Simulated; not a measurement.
SnC (wurtzite, P6_3mc), DFT-PBEsol with PAW potentials. The conduction-band minimum lies at Γ, with 1 equivalent valley. Second derivatives d²E/dk² of the lowest band at one valley (eV·Å²), along Cartesian directions:

```json
[
 {"direction": "[100]", "d²E/dk²": "73.81"},
 {"direction": "[010]", "d²E/dk²": "73.81"},
 {"direction": "[001]", "d²E/dk²": "88.24"},
 {"direction": "[110]", "d²E/dk²": "73.81"},
 {"direction": "[101]", "d²E/dk²": "81.07"},
 {"direction": "[011]", "d²E/dk²": "81.07"}
]
```

Task: Find the principal effective masses, the density-of-states mass and the conductivity mass.

Result: Off-diagonal terms follow from H_xy = H[110] − (H_xx + H_yy)/2, and m*/mₑ = 7.620 eV·Å² over each eigenvalue: 0.086, 0.10, 0.10. One valley's DOS mass (m₁m₂m₃)^(1/3) = 0.097, conductivity mass 3/(Σ 1/mᵢ) = 0.097 mₑ.

Task: What effective density of states Nc follows at 300 K for parabolic valleys?

Result: Nc = 2.509e19 × 1 × (0.097)^(3/2) ≈ 7.6e17 cm⁻³.

The start of the workflow was typed in or built on a structure type; neither database checked (COD, Materials Project) lists it. Whether it is the stable phase at ambient conditions was not checked. The PBEsol relaxation kept the symmetry of its start; of distortions, only those at the zone centre were tested. Its formation energy is positive at this level, so the cell may be metastable or incomplete. Scalar-relativistic: spin–orbit coupling is off unless named, which matters more the heavier the elements.

Potentials: the earlier of the program's two PAW sets. The files were generated under PBE; for other functionals the program regenerates the frozen cores, and for LDA and PBEsol the local potential too.

Edges and masses are those of Kohn–Sham bands, whose gap is no quasiparticle gap.
